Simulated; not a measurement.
**Barrier of one jump, Cu in LiH**

The calculation used an electronic-structure code, DFT PBE, scalar-relativistic, plane waves, PAW. (420 eV cutoff, 2×2×2 k-mesh, shifted by half a step, Gaussian smearing of 0.02 eV, no spin polarisation)

Host crystal, relaxed:

```cif
data_structure
_symmetry_space_group_name_H-M 'P 1'
_symmetry_Int_Tables_number 1
_cell_length_a 2.8334
_cell_length_b 2.8334
_cell_length_c 2.8334
_cell_angle_alpha 60.000
_cell_angle_beta 60.000
_cell_angle_gamma 60.000
_cell_volume 16.09
loop_
_atom_site_label
_atom_site_type_symbol
_atom_site_fract_x
_atom_site_fract_y
_atom_site_fract_z
_atom_site_occupancy
Li1 Li 0.00000 0.00000 0.00000 1
H1 H 0.50000 0.50000 0.50000 1
```

In a supercell of 32 host sites with charge +1, interstitial Cu hops to an equivalent place, moving 2.00 Å between the relaxed ends. Climbing-image nudged elastic band at fixed cell with images 0 (start) to 6 (end), the path measured over all atoms, converged to 0.05 eV/Å; the order of the saddle wasn't checked, and the small cell leaves errors of about a tenth of an eV. At the top the atom squeezes straight between two others, where symmetry can hold a band on a ridge, so a bent path, such as one by way of a neighbouring hole, may have a much lower barrier.

Supercell rows in host cell vectors: 1 1 -3; 1 -3 1; -3 1 1. Cu was set at (0.250, 0.250, 0.250) of the host cell.

At the relaxed start Cu has 4 H at 1.63 Å, 4 Li at 2.24 Å.

**Question.** What barrier does the band give, and what surrounds the atom at the top?

**Answer.** 1.05 eV at image 3, where Cu has 2 H at 1.55 Å, 2 Li at 2.13 Å, 2 H at 2.34 Å, 2 H at 2.35 Å.

Cost: 1 run of about 3.8 core-minutes, on Arm Neoverse V2 (shared hosts).